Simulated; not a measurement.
An input:

Input:
```yaml
crystal:
  lattice:
    - [1.870216595, 1.0797700546, 9.2010682497]
    - [-1.870216595, 1.0797700546, 9.2010682497]
    - [0.0, -2.1595401091, 9.2010682497]
  atoms:
    - { symbol: Zn, position: [0.0000033959, 0.0000033959, 0.0000033959] }
    - { symbol: Zn, position: [0.777661736, 0.777661736, 0.777661736] }
    - { symbol: Zn, position: [0.5553966062, 0.5553966062, 0.5553966062] }
    - { symbol: S, position: [0.9167687645, 0.9167687645, 0.9167687645] }
    - { symbol: S, position: [0.4721923281, 0.4721923281, 0.4721923281] }
    - { symbol: S, position: [0.6946341692, 0.6946341692, 0.6946341692] }
kpoints:
  mp_grid: { grid: [9, 9, 9] }
  band_path:
    path:
      - [[0.0, 0.0, 0.0], [0.5, 0.5, 0.5], [0.8241522317, 0.1758477683, 0.5]]  # Γ-T-H_2
      - [[0.5, -0.1758477683, 0.1758477683], [0.5, 0.0, 0.0], [0.0, 0.0, 0.0], [0.3379238841, -0.3379238841, 0.0]]  # H_0-L-Γ-S_0
      - [[0.6620761159, 0.0, 0.3379238841], [0.5, 0.0, 0.5], [0.0, 0.0, 0.0]]  # S_2-F-Γ
      - [VBM, CBM]
    npoints: 16
basis: { xc_grid: 2 }
hamiltonian:
  xc: lda
  pseudopotentials: { kind: paw }
scf:
  n_extra_bands: 12
  convergence: { dr2_threshold: 0.0000000001 }
  occupations: { method: fixed }
checkpoint: { write: static.run }
output:
  forces: true
  stress: true
  eigenvalues: true
  cutoff_correction: 700 eV
  dos:
    e_range: [-15.0, 12.0]
    de: 0.05
    nscf_kmesh: { grid: [13, 13, 13] }
    projected: { site_lists: { cell: [S, Zn] } }
```

How many symmetry operations and irreducible k-points will the run report?

6 operations, 85 of 729 k-points.

With a cutoff of 420 eV, how many plane waves at Γ?

2185.

It took about 3.0 core-minutes (a rough figure) on shared server cores.

Space group R3m. The first step of the workflow began from a Materials Project structure, measured or hypothetical; the Crystallography Open Database files this formula in space group No. 160, but the cells were not matched. It is not the phase usual at ambient conditions (space group No. 186, 216). The cell was relaxed with LDA under the symmetry of its start; of distortions, only those at the zone centre were tested.

Potentials: the later of the program's two PAW sets.

The program is a plane-wave DFT code.
